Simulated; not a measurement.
# KCmS₂ (NaFeO2-type structure)

Method: PBE+U (U_eff = 4 eV on Cm 5f) with spin–orbit coupling; two-component spinors; PAW, 420 eV, Γ-centred 6×6×6 mesh, 0.05 eV Gaussian smearing. The datasets are the program's generated set soft_2.

```
K Cm S
1.0
     2.07328    1.19701    7.39258
    -2.07328    1.19701    7.39258
     0.00000   -2.39402    7.39258
K Cm S
1 1 2
Direct
  0.50000 0.50000 0.50000
  0.00000 0.00000 0.00000
  0.26483 0.26483 0.26483
  0.73517 0.73517 0.73517
```

The structure was built from a prototype; whether the compound forms in it isn't claimed.

Magnetic state: ferromagnetic, site spin moments Cm 5.95 μB, along [001] (Cartesian), which lowers the symmetry.

Cell and atoms are those of this level's equilibrium.

Path: Γ–T–H2 | H0–L–Γ–S0 | S2–F–Γ, with Γ = (0.000, 0.000, 0.000), T = (0.500, 0.500, 0.500), H2 = (0.816, 0.184, 0.500), H0 = (0.500, -0.184, 0.184), L = (0.500, 0.000, 0.000), S0 = (0.342, -0.342, 0.000), S2 = (0.658, 0.000, 0.342), F = (0.500, 0.000, 0.500) in reciprocal vectors of the calculation's cell.

Q: Is it a metal or an insulator, and if it has a gap, where are the band edges on this path?

A: An insulator with a gap of 1.74 eV on the path, the valence band topping at Γ and the conduction band bottoming at F; the smallest direct gap is 2.34 eV.

Levels between -4 and 4 eV from the Fermi level at the path's named points:
```tsv
point	below E_F (eV)	above E_F (eV)
Γ	-3.01 -2.98 -2.81 -2.81 -1.81 -1.63 -1.43 -1.09 -0.94 -0.87	1.98 2.11 2.12 2.28 2.41 2.59 2.95 2.98 2.99 3.10 3.11 3.21 3.38 3.71 3.73
T	-3.84 -3.66 -2.97 -2.94 -2.76 -2.76 -2.52 -1.93 -1.63 -1.53 -1.06 -0.98	2.10 2.18 2.18 2.46 2.85 2.93 2.95 3.11 3.17 3.18 3.35 3.44 3.67 3.90
H2 and H0	-3.60 -3.54 -3.38 -3.27 -3.00 -2.88 -2.47 -2.46 -2.37 -2.36 -2.04 -1.99	2.27 2.35 2.46 2.68 2.93 2.98 3.08 3.18 3.23 3.51 3.91
L	-3.00 -2.91 -2.76 -2.72 -2.61 -2.60 -2.25 -2.00 -1.77 -1.57	1.25 1.95 2.49 2.64 2.87 2.96 3.23 3.29 3.66 3.75 3.89
S0 and S2	-3.60 -3.52 -3.38 -3.27 -3.02 -2.89 -2.47 -2.45 -2.38 -2.36 -2.05 -2.00	2.28 2.38 2.47 2.69 2.94 3.03 3.11 3.20 3.21 3.42 3.92
F	-2.90 -2.81 -2.80 -2.73 -2.66 -2.61 -2.01 -1.86 -1.53 -1.47	0.87 1.45 2.50 2.66 2.95 3.03 3.24 3.32 3.55 3.73
```

Formal charges K⁺, Cm³⁺, S²⁻ leave Cm³⁺ with an open 5f⁷ shell. A part-filled shell gives a gap only if something splits it: here on each such atom exchange fills one spin channel and leaves the other empty, so the half-filled shell acts almost as a closed one, and the gap is 1.74 eV.

Within 0.6 eV of the edges the projected states are 88 % S 3p at the top of the valence band and 78 % Cm 6d at the bottom of the conduction band. Crossing the gap moves an electron from the anion's filled p shell to the metal's empty orbitals, as in polar semiconductors.

With a Hubbard U or exact exchange the result depends on the state in which the open shell ends, and a lower one can't be excluded. Site moments are of spin, integrated over Gaussian weights of 0.5 Å, which gives about a tenth less on f atoms than spheres do. No antiparallel order was tried.

On the Cm 5f shell the spin moment is 6.59 μB and the orbital moment 0.16 μB, parallel to it, 6.75 μB net (projected on atomic orbitals, along the moments' axis).

The run behind this (4 atoms in its input, 3 SCF iterations) needed 2.6 min (wall time) on 4 threads (processor not recorded). The command was `dft run input.yaml --threads 4 --pin off --max-ram 6144MiB --backend cpu --events-out ev --progress --plain --runs-dir out`. The program was a development build.
